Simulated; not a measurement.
Two ferromagnetic cells of FeO, rock salt held cubic and an orthorhombic distortion of it, each relaxed with DFT-HSE06 with PAW potentials:

A: Immm
a = 2.981 Å, b = 3.079 Å, c = 4.450 Å, α = 90.00°, β = 90.00°, γ = 90.00°

```csv
atom,site,symmetry,x,y,z
Fe,2a,mmm,0.0000,0.0000,0.0000
O,2c,mmm,0.0000,0.0000,0.5000
```

B: rock salt (Fm-3m)
a = b = c = 4.2526 Å, α = β = γ = 90.00°

| atom | site | symmetry | x | y | z |
|---|---|---|---|---|---|
| Fe | 4a | m-3m | 0.0000 | 0.0000 | 0.0000 |
| O | 4b | m-3m | 0.5000 | 0.5000 | 0.5000 |

**Question.** Rank these by energy per atom at 0 K (lowest first), as HSE06 gives it.

**Answer.** A (+0 meV/atom), B (+244 meV/atom)

**Question.** Give each one's gap.

**Answer.** A 0.76 eV; B no gap.

Spin orders computed, not proven ground states: A ferromagnetic; B ferromagnetic. A is distorted rock salt, not a separate phase. In B the cubic symmetry spreads the one minority-spin d electron evenly over three t2g orbitals, which leaves it metallic and high in energy; the distortion in A lets that electron settle in one orbital and opens a gap. Real FeO is an antiferromagnetic insulator at low temperature, so B's missing gap is no property of the material. All cells were relaxed under the symmetry of their starts (and spin orders); stability against distortions was not tested throughout.

Potentials: the later of the program's two PAW sets.
